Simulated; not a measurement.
Na4BeHg2: balancing the decomposition

The calculation used DFT PBE, scalar-relativistic, plane waves, PAW. All cells share a 420 eV cutoff and Γ-centred k meshes spaced at most about 0.3 Å⁻¹ (about 0.25 or finer for metals, 2π included). No spin polarisation.

Energies over the elements count from the elements' standard structures at the same level, with no fitted energy shifts. The references include crystalline Hg.

Temperature and zero-point effects are left out. Spin–orbit coupling, which can matter for Hg, is left out.

A trial structure of Na4BeHg2 (reached from: close-packed layers stacked ABCABAB; relaxed: space group P3m1 (No. 156), a = 3.431 Å, c = 18.212 Å) has a formation energy of 0.206 eV/atom. At its composition the lowest mixture among the elements and 7 reference phases computed alike (others may be missing) consists of these:

| phase | source | ΔE_f (eV/atom) |
| --- | --- | --- |
| Be (solid) | element | 0.000 |
| Na3Hg2 (P4_2/mnm) | Materials Project | -0.232 |
| Na8Hg3 (R-3c) | Materials Project | -0.179 |

Problem. Write the balanced decomposition and find its energy per atom, per formula unit and per mole of formula units.

Solution. Balancing Na, Be and Hg gives 7 Na4BeHg2 → 7 Be + 4 Na3Hg2 + 2 Na8Hg3. The left side holds 49 atoms, and the products take 7/49 (Be), 20/49 (Na3Hg2) and 22/49 (Na8Hg3) of them. The mixture therefore lies at 7/49 × (0.000) + 20/49 × (-0.232) + 22/49 × (-0.179) = -0.175 eV/atom. The reaction energy is -0.175 − (0.206) = -0.381 eV/atom. Times 7 atoms that is -2.667 eV per Na4BeHg2, and times 96.485 it is -257 kJ per mole of Na4BeHg2. Decomposition is downhill, so the trial structure is unstable against this mixture.
